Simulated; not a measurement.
Sr3RhN3 — ¹⁴N nuclear quadrupole resonance

Cell: a Materials Project structure (computed, not necessarily an observed phase), taken as it stands.

Space group P6_3/m (No. 176); a = 7.6895, c = 5.3063 Å, γ = 120.00°.

```
site  Wyckoff  site symmetry       x       y       z
  Sr       6h            m..  0.9059  0.6367  0.2500
  Rh       2c           -6..  0.6667  0.3333  0.7500
   N       6h            m..  0.8935  0.5943  0.7500
```

One atom of each set is listed.

Computed with an electronic-structure code: DFT, r2SCAN, plane waves and PAW, scalar-relativistic, 500 eV cutoff, Γ-centred 5×5×6 k-points, Fermi–Dirac smearing 0.05 eV.

¹⁴N: I = 1, Q = 20.44 mb (year-2017 value). Static lattice, zero field.

Question: At which frequencies do the ¹⁴N NQR lines lie?

Answer: For I = 1 the lines are ν± = (3/4)|C_Q|(1 ± η/3) and ν₀ = |C_Q|η/2.

```tsv
site	atoms	V_zz (10²¹ V/m²)	C_Q (MHz)	η	line frequencies (MHz)
N	6	-3.99	-1.97	0.46	0.455, 1.25, 1.71
```

The run finds no gap above 0.1 eV (a metal, or nearly one), so the gradients can move by 10 % or more with the k-mesh. Without spin–orbit coupling (the program notes it for Rh) the gradients can shift by some per cent, and by up to a factor of two, as the program warns. Semilocal functionals make gaps too small and can close them, so the real compound need not be a metal.

Timing: the run behind this (14 atoms in its input) needed 75 s of wall time on one thread of Arm Neoverse V2. Launch command: `dft run input.yaml --threads 1 --pin off --max-ram 2560MiB --backend cpu --events-out ev --progress --plain --runs-dir out`. The host was shared, so the time is rough. The program was a development build.
